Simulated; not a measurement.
In plane-wave PAW PBE, K₃Sb in the cubic phase (Fm-3m; K on 4b, K on 8c, Sb on 4a) relaxes to a = 8.556 Å. K on 4b has 6 nearest neighbours from 4.28 Å (octahedral); K on 8c has 4 nearest neighbours from 3.70 Å (tetrahedral). Against the elements it lies at -0.39 eV/atom, with no fitted shifts.

The Kohn–Sham gap is 0.67 eV (direct). The valence maximum lies at Γ and the conduction minimum at Γ. Electrons at the band edge weigh 0.11 mₑ (isotropic).

An equation-of-state fit gives a bulk modulus of 13.1 GPa.

The workflow started from a Materials Project entry (that database holds measured and hypothetical structures alike); the Crystallography Open Database files this formula in space group No. 225, but the cells were not matched. Its standing as an ambient phase is unchecked. The cell was relaxed with PBE under the symmetry of its start; its stability against distortions is not shown here. The references are the lowest solids computed at this level, not always the standard phases. Scalar-relativistic: spin–orbit coupling is off unless named, which matters more the heavier the elements.

Potentials: the later of the program's two PAW sets.
